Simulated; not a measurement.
Cs₂YAgCl₆ in space group Fm-3m (No. 225; Cs on 8c, Y on 4b, Ag on 4a, Cl on 24e) at seven volumes, the unnamed program at the PBEsol level (PAW), atoms relaxed in a cubic cell held fixed at each. One row is withheld.

```json
[
 {"V (Å³/atom)": "26.890", "P (GPa)": "?"},
 {"V (Å³/atom)": "27.776", "P (GPa)": "2.18"},
 {"V (Å³/atom)": "28.663", "P (GPa)": "0.98"},
 {"V (Å³/atom)": "29.549", "P (GPa)": "-0.01"},
 {"V (Å³/atom)": "30.436", "P (GPa)": "-0.81"},
 {"V (Å³/atom)": "31.322", "P (GPa)": "-1.46"},
 {"V (Å³/atom)": "32.208", "P (GPa)": "-1.99"}
]
```

Fit the shown pressures and predict the withheld one.

P = (3/2)B₀(x^(7/2) − x^(5/2))[1 + (3/4)(B′ − 4)(x − 1)] with x = (V₀/V)^(2/3). Least squares on the six rows gives V₀ = 29.542 Å³/atom, B₀ = 29.6 GPa, B′ = 5.80. At V = 26.890, x = 1.0647 and P = 3.65 GPa. The run itself gave 3.64 GPa.

The first step of the workflow began from a Materials Project structure, measured or hypothetical; the Crystallography Open Database copy checked does not list it. Its standing as an ambient phase is unchecked. Symmetry was held in the PBEsol relaxation; whether a distortion lowers the energy is not shown. No spin polarisation was allowed. Scalar-relativistic: spin–orbit coupling is off unless named, which matters more the heavier the elements.

Potentials: the later of the program's two PAW sets.
